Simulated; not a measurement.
Hg (body-centred tetragonal, I4/mmm) is relaxed with plane-wave PAW r²SCAN+D4. What lattice parameters of the conventional cell result?

a = 3.810 Å, c = 3.578 Å.

The workflow started from a Materials Project entry (that database holds measured and hypothetical structures alike); the Crystallography Open Database copy checked does not list it. It is not the usual solid phase (space group No. 166). The r²SCAN+D4 relaxation kept the symmetry of its start; its stability against distortions is not shown here. The substance is a gas or liquid at ambient conditions. The pairwise dispersion correction was not fitted to metals. Axis ratios of metals converge slowly with the k-mesh, so a and c are less sure than the volume. Spin–orbit coupling is left out wherever it is not named.

Potentials: the later of the program's two PAW sets.
